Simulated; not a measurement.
**In3GaAs2: balancing the decomposition**

Computed with DFT PBE, scalar-relativistic, plane waves, PAW. Settings: cutoff 420 eV, Γ-centred meshes spaced at most about 0.3 Å⁻¹, and about 0.25 Å⁻¹ or finer for metals (2π included), Gaussian smearing. No spin polarisation.

Energies over the elements count from the elements' standard structures at the same level, with no fitted energy shifts.

Temperature and zero-point effects are left out. Ga stands nearly free of neighbours here, and without spin polarisation the energy of such atoms comes out too high. The reference form of As is held partly by dispersion forces, which this level lacks.

A trial structure of In3GaAs2 (reached from: SmB2Ir3 type (P6/mmm); relaxed: space group P6/mmm (No. 191), a = 6.870 Å, c = 4.172 Å) has a formation energy of 0.213 eV/atom. At its composition the lowest mixture among the elements and 9 reference phases computed alike (others may be missing) consists of these:

```tsv
phase	source	ΔE_f (eV/atom)
In (solid)	element	-0.002
GaAs (F-43m)	COD	-0.352
InAs (F-43m)	COD	-0.244
```

The lowest database cell of In (-0.002) lies slightly below the reference, hence the non-zero entry.

Task: Write the balanced decomposition and find its energy per atom, per formula unit and per mole of formula units.

Result: Balancing In, Ga and As gives In3GaAs2 → 2 In + GaAs + InAs. The left side holds 6 atoms, and the products take 2/6 (In), 2/6 (GaAs) and 2/6 (InAs) of them. The mixture therefore lies at 2/6 × (-0.002) + 2/6 × (-0.352) + 2/6 × (-0.244) = -0.199 eV/atom. The reaction energy is -0.199 − (0.213) = -0.412 eV/atom. Times 6 atoms that is -2.472 eV per In3GaAs2, and times 96.485 it is -239 kJ per mole of In3GaAs2. Decomposition is downhill, so the trial structure is unstable against this mixture.
